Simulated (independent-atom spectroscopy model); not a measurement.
X-ray reflectivity of Bi₂Se₃ / Al₂O₃ / WSe₂ / SiC

Model calculation of the specular X-ray reflectivity by Parratt recursion with Névot-Croce roughness and Henke factors; no beam divergence or background; θ is the grazing angle of incidence, not 2θ. Photon energy 17479.3 eV; layers from the top.

```
 layer  density (g/cm³)  thickness (nm)  roughness of its top (nm)
Bi₂Se₃             6.49            26.9                       0.74
 Al₂O₃              3.7            8.75                       0.53
  WSe₂             8.25             3.6                          1
   SiC             3.21       substrate                       0.67
```

| θ (°) | log₁₀ R |
| --- | --- |
| 0.06 | -0.04 |
| 0.07 | -0.05 |
| 0.08 | -0.06 |
| 0.09 | -0.07 |
| 0.1 | -0.08 |
| 0.11 | -0.10 |
| 0.12 | -0.12 |
| 0.13 | -0.16 |
| 0.14 | -0.22 |
| 0.15 | -0.36 |
| 0.16 | -0.54 |
| 0.17 | -1.09 |
| 0.18 | -1.13 |
| 0.19 | -0.87 |
| 0.2 | -1.17 |
| 0.21 | -2.55 |
| 0.22 | -1.60 |
| 0.23 | -1.31 |
| 0.24 | -1.55 |
| 0.25 | -2.50 |
| 0.26 | -2.26 |
| 0.27 | -1.79 |
| 0.28 | -1.90 |
| 0.29 | -2.62 |
| 0.3 | -2.96 |
| 0.31 | -2.10 |
| 0.32 | -1.97 |
| 0.33 | -2.21 |
| 0.34 | -3.11 |
| 0.35 | -3.05 |
| 0.36 | -2.37 |
| 0.37 | -2.26 |
| 0.38 | -2.49 |
| 0.39 | -3.23 |
| 0.4 | -4.04 |
| 0.41 | -2.98 |
| 0.42 | -2.84 |
| 0.43 | -3.08 |
| 0.44 | -3.76 |
| 0.45 | -3.65 |

The reflectivity stays below one half from 0.15° on. Away from its ends the grid shows 7 minima deeper than 0.02 in log₁₀ R, and log₁₀ R is -3.6 at 0.45°.
